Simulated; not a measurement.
The relaxed structure here is a generated cell of NbAs: the first start was made by placing the elements on the sites of a structure type, and the end was not matched to a known phase here, so it may be hypothetical.

One stationary structure of NbAs. Space group Pm-3m (No. 221), CsCl type. Calculation: PBEsol (plane waves to 420 eV, PAW, scalar-relativistic).

Space group Pm-3m (No. 221); a = b = c = 3.1802 Å, α = β = γ = 90.00°

```
atom  site  symmetry       x       y       z
----  ----  --------  ------  ------  ------
Nb      1a      m-3m  0.0000  0.0000  0.0000
As      1b      m-3m  0.5000  0.5000  0.5000
```

| Quantity | Result |
|---|---|
| Volume per atom | 16.08 Å³ |
| Band gap | zero (metallic) |
| Density of states at the Fermi level | about 0.49 states/eV/atom (0.05 eV Fermi–Dirac broadening, 15×15×15 k-mesh) |
| Shortest distances | As–Nb 2.75 Å; Nb–Nb 3.18 Å; As–As 3.18 Å |
| k-mesh | 15×15×15 |

Band energies at high-symmetry points (eV from the Fermi level; labels of this space group; no spin-orbit coupling), from −5 eV up to 1.4 eV:

```json
[
 {"point": "Γ", "energies": "-3.04 -3.04 0.28 0.28 0.28"},
 {"point": "X", "energies": "-2.35 -2.35 -2.10"},
 {"point": "M", "energies": "-4.55 -4.55 -2.59 -0.11 -0.11"},
 {"point": "R", "energies": "–"}
]
```

No spin polarisation in the result.

The run could not lose the symmetry of its start, so the end can be a saddle point.

All atoms sit on sites fixed by symmetry, so only the cell could relax.
